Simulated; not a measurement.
**How far is this Na₆Ga from the hull?**

Computed with DFT PBE, scalar-relativistic, plane waves, PAW. All cells share a 420 eV cutoff and Γ-centred k meshes spaced at most about 0.3 Å⁻¹ (about 0.25 or finer for metals, 2π included). No spin polarisation.

The zero of energy is the elements' standard structures at the same level; no fitted shifts are applied.

Temperature and zero-point effects are left out.

The competitors are the elements and 1 reference phase of this chemical system (from databases or known types: NaGa4), relaxed at the same level; some compounds that the Crystallography Open Database lists (Na7Ga13) aren't among them, so the margin is a lower bound.

The candidate was reached from: EuB6 type (Pm-3m).

```cif
data_structure
_symmetry_space_group_name_H-M 'Pm-3m'
_symmetry_Int_Tables_number 221
_cell_length_a 7.7405
_cell_length_b 7.7405
_cell_length_c 7.7405
_cell_angle_alpha 90.000
_cell_angle_beta 90.000
_cell_angle_gamma 90.000
_cell_volume 463.78
loop_
_atom_site_label
_atom_site_type_symbol
_atom_site_symmetry_multiplicity
_atom_site_Wyckoff_symbol
_atom_site_fract_x
_atom_site_fract_y
_atom_site_fract_z
_atom_site_occupancy
Na1 Na 6 f 0.19378 0.50000 0.50000 1
Ga1 Ga 1 a 0.00000 0.00000 0.00000 1
```

Task: Where does it stand against these competitors?

Result: Not stable. Its formation energy is 0.627 eV/atom. The lowest competing mixture at this composition is this:

```csv
phase,space group,source,share of atoms,ΔE_f (eV/atom)
Na,-,element,0.8214,-0.0014
NaGa4,I4/mmm (No. 139),COD,0.1786,-0.146
```

The lowest database cell of Na (-0.0014) lies slightly below the reference, hence the non-zero entry.

The mixture lies at -0.027 eV/atom, and the candidate lies at least 0.65 eV/atom above it. The candidate matches no cell in the subsets of the Crystallography Open Database and the Materials Project at hand. The margin is far too high for a likely synthesis.
